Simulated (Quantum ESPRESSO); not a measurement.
```
CELL_PARAMETERS angstrom
      4.47169     0.00000     0.00000
      0.00000     4.47169     0.00000
      0.00000     0.00000     4.47169
ATOMIC_POSITIONS crystal
  Al 0.00000 0.00000 0.00000
  Ga 0.50000 0.50000 0.00000
  Ga 0.00000 0.50000 0.50000
  Ga 0.50000 0.00000 0.50000
  N  0.76087 0.76087 0.23913
  N  0.76087 0.23913 0.76087
  N  0.23913 0.23913 0.23913
  N  0.23913 0.76087 0.76087
```
The cell was made here from a computed Materials Project entry: N5 and its equivalents moved by 0.04 Å along (0.58, 0.58, -0.58), space group kept. The parent is AlGa3N4 in P-43m; whether this form has been observed was not checked. Stability against distortions was not tested.

A lattice sum over point charges, one formal value an element (Al +3, Ga +3, N -3), with no Sternheimer factor, costs far less than a self-consistent run. Taken along the main axis of each site's self-consistent tensor, it gives:

```csv
site,"V along that axis, point charges (a.u.)"
"Ga (atoms 2, 3, 4)",0.032
"N (atoms 5, 6, 7, 8)",0.033
```

Q: How do the values of the PAW reconstruction of the field gradient on a scalar-relativistic PBE ground state (a modified build of Quantum ESPRESSO, JTH datasets) compare?

A: 
```json
[
 {"site": "Ga", "Vzz, PAW (a.u.)": "0.200", "PAW over point charges": "6.2"},
 {"site": "N", "Vzz, PAW (a.u.)": "-0.180", "PAW over point charges": "-5.4"}
]
```
Along that axis the sign differs on N.  Cores are frozen. Against all-electron runs on small test molecules, this scheme's |Vzz| missed by −8 % on Ga, under 1 % on N.
